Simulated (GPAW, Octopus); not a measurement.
Given: the input of a run of GPAW 26.7.0 (ASE script) on Ti2O. 

The input run.py:

```python
from ase import Atoms
from ase.dft.bandgap import bandgap
from ase.io import write
from ase.units import GPa
from gpaw import GPAW, PW, setup_paths

setup_paths.insert(0, '.')

atoms = Atoms(['Ti', 'Ti', 'O'],
              cell=[[2.9194, 0.0, 0.0],
                    [-1.4597, 2.5282745638, 0.0],
                    [0.0, 0.0, 4.713]],
              scaled_positions=[[0.3333333333, 0.6666666667, 0.72126],
                                [0.6666666667, 0.3333333333, 0.27874],
                                [0.0, 0.0, 0.0]],
              pbc=True)

calc = GPAW(mode=PW(800),
            xc='PBEsol',
            kpts={'size': (10, 10, 6), 'gamma': True},
            occupations={'name': 'fermi-dirac', 'width': 0.05},
            nbands=29,
            convergence={'density': 1e-05, 'energy': 1e-05},
            maxiter=150,
            txt='gpaw.txt')
atoms.calc = calc
energy = atoms.get_potential_energy()
forces = atoms.get_forces()
stress = atoms.get_stress()
calc.write('gs.gpw')
write('result.traj', atoms)
print(f'Energy: {energy:.6f} eV')
print('Forces (eV/A):')
print(forces.round(4))
print('Stress (GPa):', (stress / GPa).round(3))
print('Fermi level:', round(calc.get_fermi_level(), 4), 'eV')
print(f'Gap: {bandgap(calc)[0]:.4f} eV, direct: {bandgap(calc, direct=True)[0]:.4f} eV')
```

Potentials or basis: PAW data sets generated in the run's folder for this functional, pw.

The run is started by

```sh
$ gpaw-setup -f PBEsol O Ti
$ OMP_NUM_THREADS=1 python run.py
```

Task: What does the same run look like in Octopus 16.4? Potentials or basis there: pseudodojo_pbesol (PseudoDojo 0.4, PBEsol).

Result: As run (cutoffs and basis follow the program's own potentials, and thresholds, step limits or extra output files can differ):

File inp:

```
CalculationMode = gs
UnitsOutput = eV_Angstrom
PeriodicDimensions = 3
ExperimentalFeatures = yes
PseudopotentialSet = pseudodojo_pbesol
%LatticeParameters
 1*angstrom | 1*angstrom | 1*angstrom
%
%LatticeVectors
 2.9194 | 0 | 0
 -1.4597 | 2.5282745638 | 0
 0 | 0 | 4.713
%
%ReducedCoordinates
 "Ti" | 0.3333333333 | 0.6666666667 | 0.72126
 "Ti" | 0.6666666667 | 0.3333333333 | 0.27874
 "O" | 0 | 0 | 0
%
%Spacing
 0.12164167*angstrom | 0.12164167*angstrom | 0.12402632*angstrom
%
DerivativesOrder = 8
%KPointsGrid
 10 | 10 | 6
%
KPointsUseSymmetries = yes
XCFunctional = gga_x_pbe_sol + gga_c_pbe_sol
SmearingFunction = fermi_dirac
Smearing = 0.05*eV
ExtraStates = 11
Eigensolver = chebyshev_filter
ConvRelDens = 3e-7
MaximumIter = 120
%Output
 density | cube
 elf | cube
 potential | cube
%
```

Potentials or basis: pseudodojo_pbesol (PseudoDojo 0.4, PBEsol).

Command:

```sh
$ OMP_NUM_THREADS=1 octopus > out.log
```

Both were run:

|  | GPAW | Octopus |
| --- | --- | --- |
| Largest force | 1.273 eV/Å | 1.342 eV/Å |

Wall-clock times with 3 atoms in the input: PBEsol single point in GPAW, 48 s on one thread of Arm Neoverse V2. The hosts were shared with other jobs.
